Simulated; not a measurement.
## ScIr under compression and expansion

```xyz
2
Lattice="3.2060 0.0000 0.0000 0.0000 3.2060 0.0000 0.0000 0.0000 3.2060" Properties=species:S:1:pos:R:3 pbc="T T T"
Sc    1.6030    1.6030    1.6030
Ir    0.0000    0.0000    0.0000
```

The cell comes from COD entry 1537629, which wasn't checked; take it as a given geometry.

Spin–orbit coupling is left out, though it moves levels of the heavy atoms by tenths of an eV or more.

Methods: DFT, PBEsol, all-electron LAPW, scalar-relativistic; DFT, PBEsol, PAW with the program's default frozen-core files, scalar-relativistic.

For LAPW: a Γ-centred 11×11×11 k mesh, Fermi–Dirac smearing of 0.05 eV, basis error target 0.25 meV/atom, no spin polarisation. PAW takes a cutoff of 420 eV at this cell (files made with PBE, cores remade for this functional). The runs share mesh, smearing and spin set-up. Plane-wave (PAW) pressures include the program's estimate of the Pulay term.

The cell above is scaled evenly, with fractional coordinates and shape held.

```tsv
V/V(cell)	V (Å³/atom)	P, LAPW (GPa)	P, PAW (GPa)	free energy over the lowest listed, PAW (meV/atom)
0.9400	15.488	9.35	9.35	20.3
0.9600	15.817	?	?	?
0.9800	16.147	0.84	0.84	0.0
0.9900	16.312	-1.01	-1.02	0.1
1.0000	16.476	-2.77	-2.77	2.1
1.0100	16.641	-4.43	-4.44	5.8
1.0200	16.806	-6.01	-6.01	11.2
1.0400	17.135	-8.90	-8.91	26.6
1.0600	17.465	-11.49	-11.50	47.6
```

Q: Fill in the row V/V(cell) = 0.9600.

A: P, LAPW (GPa) = 4.87, P, PAW (GPa) = 4.87, free energy over the lowest listed, PAW (meV/atom) = 5.8.

Q: What do Birch–Murnaghan fits to the pressures give?

A: LAPW: V0 = 16.22 Å³/atom, B0 = 183 GPa, B0′ = 4.4; PAW: V0 = 16.22 Å³/atom, B0 = 183 GPa, B0′ = 4.4.

PAW's V0 lies 0.00 % from the all-electron value and its B0 0.1 %. Symmetry fixes shape and coordinates here, so this is the relaxed modulus.

Run times: 18 timed runs behind this (inputs of 2 atoms) took 3.6 to 36 s of wall time each (median 21 s), on one thread of Arm Neoverse V2. Launch command: `dft run input.yaml --threads 1 --pin off --max-ram 3072MiB --backend cpu --events-out ev --progress --plain --runs-dir out`. The hosts were shared, and the program was a development build.
